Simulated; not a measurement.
# How far is this SnAs₂Se from the hull?

All numbers below come from an electronic-structure code, DFT PBE, scalar-relativistic, plane waves, PAW. All cells share a 420 eV cutoff and Γ-centred k meshes spaced at most about 0.3 Å⁻¹ (about 0.25 or finer for metals, 2π included). No spin polarisation.

Formation energies are uncorrected and refer to the elements' standard structures at the same level. The references include grey tin.

All energies are static (0 K, no zero-point motion). No dispersion correction is applied, so the spacing and binding between layers, chains or molecules are poorly described (SnSe Pnma). The reference forms of As and Se are held partly by dispersion forces, which this level lacks.

The competitors are the elements and 10 reference phases of this chemical system (from databases or known types, among them As2Se, As2Se3, As4Se3, AsSe, Sn3As, Sn3As4, Sn4As3, SnAs), relaxed at the same level; other known phases may be missing.

The candidate was reached from: BiSbPt2 type (P-6m2).

Space group P-6m2 (No. 187). a = 3.941 Å, b = 3.941 Å, c = 7.005 Å, α = 90.00°, β = 90.00°, γ = 120.00°
| atom | site | symmetry | x | y | z |
| --- | --- | --- | --- | --- | --- |
| Sn | 1a | -6m2 | 0.0000 | 0.0000 | 0.0000 |
| As | 2i | 3m. | 0.6667 | 0.3333 | 0.7568 |
| Se | 1d | -6m2 | 0.3333 | 0.6667 | 0.5000 |

The lowest competing mixture at this composition:

```csv
phase,space group,source,share of atoms,ΔE_f (eV/atom)
As,-,element,0.5000,-0.0005
SnSe,Pnma (No. 62),Materials Project,0.5000,-0.438
```

The lowest database cell of As (-0.0005) lies slightly below the reference, hence the non-zero entry.

Task: What are the hull's energy here, the candidate's formation energy and its margin?

Result: The hull lies at -0.219 eV/atom, the weighted sum of the last column. The candidate has 0.157 eV/atom, which is 0.38 eV/atom above it. The candidate matches no cell in the subsets of the Crystallography Open Database and the Materials Project at hand. The margin is far too high for a likely synthesis.
